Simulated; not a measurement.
RbPbF3 (cubic perovskite, Pm-3m) under volume change, the unnamed program at the PBEsol level (PAW), scaled uniformly.

```tsv
V (Å³/atom)	E − E(relaxed) (meV/atom)	P (GPa)	gap on the k-mesh (eV)
19.953	29.2	5.18	2.35
20.611	12.3	3.15	2.51
21.269	2.9	1.44	2.66
21.927	0.0	0.00	2.79
22.585	2.5	-1.21	2.91
23.242	9.7	-2.23	3.01
23.900	20.6	-3.09	3.11
```

What does a third-order Birch–Murnaghan fit give for V₀, B₀ and B′?

V₀ = 21.93 Å³/atom, B₀ = 43.9 GPa, B′ = 4.7.

How does the gap respond to pressure near equilibrium?

dE_g/d ln V ≈ 4.2 eV, so dE_g/dP = −(dE_g/d ln V)/B₀ ≈ -95 meV/GPa (for the gap sampled on this mesh).

The first step of the workflow began from a Materials Project structure, measured or hypothetical; the Crystallography Open Database copy checked does not list it. Whether it is the stable phase at ambient conditions was not checked. Symmetry was held in the PBEsol relaxation; its stability against distortions is not shown here. Scalar-relativistic: spin–orbit coupling is off unless named, which matters more the heavier the elements.

Potentials: the later of the program's two PAW sets.
